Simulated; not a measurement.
Data:

MoP:
Space group P-6m2 (No. 187); a = 3.235 Å, b = 3.235 Å, c = 3.182 Å, α = 90.00°, β = 90.00°, γ = 120.00°

| atom | site | symmetry | x | y | z |
|---|---|---|---|---|---|
| Mo | 1a | -6m2 | 0.0000 | 0.0000 | 0.0000 |
| P | 1f | -6m2 | 0.6667 | 0.3333 | 0.5000 |

This is the r²SCAN-relaxed structure.

Problem. All from plane-wave PAW r²SCAN, unless another level is named. Predict the electronic character.

Solution. metallic (no gap).

Problem. Predict the density of states at the Fermi level.

Solution. 0.37 states/eV per atom (mean over ±0.08 eV).

Problem. Next, the gap with spin–orbit coupling?

Solution. none (metallic).

The r²SCAN relaxation kept the symmetry of its start; of distortions, only those at the zone centre were tested. No spin polarisation was allowed. Scalar-relativistic: spin–orbit coupling is off unless named, which matters more the heavier the elements.

Potentials: the later of the program's two PAW sets.
